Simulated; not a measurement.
KNbO$_{3}$:
```
CELL_PARAMETERS angstrom
      4.02647     0.00000     0.00000
      0.00000     4.02647     0.00000
      0.00000     0.00000     4.02647
ATOMIC_POSITIONS crystal
  K  0.50000 0.50000 0.50000
  Nb 0.00000 0.00000 0.00000
  O  0.00000 0.50000 0.00000
  O  0.50000 0.00000 0.00000
  O  0.00000 0.00000 0.50000
```

Cartesian axes are those of the cell as given.

Q: Give the high-frequency dielectric tensor and the Born effective charge tensors of the independent atoms from DFPT, plane-wave PAW PBE.

A: 
ε∞:
```
6.46  0.00  0.00
0.00  6.46  0.00
0.00  0.00  6.46
```
Z* of atom 1 (K), rows: field, columns: displacement, in e:
```
1.14  0.00  0.00
0.00  1.14  0.00
0.00  0.00  1.14
```
Z* of atom 2 (Nb), rows: field, columns: displacement, in e:
```
9.67  0.00  0.00
0.00  9.67  0.00
0.00  0.00  9.67
```
Z* of atom 3 (O), rows: field, columns: displacement, in e:
```
-1.72   0.00   0.00
 0.00  -7.36   0.00
 0.00   0.00  -1.72
```

Static charges for comparison (Bader): K1 +0.82, Nb2 +2.75, O3 -1.19 e. Born charges measure polarisation by displacement and can exceed these by far.

Space group Pm-3m (cubic perovskite). This is a known high-temperature phase of the composition, computed here at zero pressure and temperature. The PBE relaxation kept the symmetry of its start. At this level the phase is dynamically unstable (imaginary phonons). The run is not spin-polarised. Scalar-relativistic: spin–orbit coupling is off unless named, which matters more the heavier the elements.

Potentials: the later of the program's two PAW sets.
